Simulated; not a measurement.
Given:

FeSi:
```yaml
crystal:
  lattice:
    - [4.43083, 0.00000, 0.00000]
    - [0.00000, 4.43083, 0.00000]
    - [0.00000, 0.00000, 4.43083]
  atoms:
    - { symbol: Fe, position: [0.13902, 0.13902, 0.13902] }
    - { symbol: Fe, position: [0.63902, 0.36098, 0.86098] }
    - { symbol: Fe, position: [0.86098, 0.63902, 0.36098] }
    - { symbol: Fe, position: [0.36098, 0.86098, 0.63902] }
    - { symbol: Si, position: [0.84490, 0.84490, 0.84490] }
    - { symbol: Si, position: [0.34490, 0.65510, 0.15510] }
    - { symbol: Si, position: [0.15510, 0.34490, 0.65510] }
    - { symbol: Si, position: [0.65510, 0.15510, 0.34490] }
```
The run is spin-polarised.

This is the r²SCAN-relaxed structure.

Question: All from r²SCAN (plane waves, PAW), unless another level is named. Estimate the magnetic order.

Answer: ferromagnetic.

Question: And the Bader charges?

Answer: Fe -0.24, Si +0.24 e.

Space group P2_13. The cell was relaxed with r²SCAN under the symmetry of its start. Spin order of the final state: ferromagnetic, chosen from 2 collinear starts compared on coarse meshes (ties went to the first, and starts can fall back to one state), not a proven ground state. Other orbital occupations within this spin state were not tried. For itinerant 3d metals, meta-GGAs of the SCAN family and hybrids are commonly reported to give too large moments. Real FeSi is a narrow-gap semiconductor with no magnetic order, unlike the ferromagnetic state found here.

Potentials: the later of the program's two PAW sets.
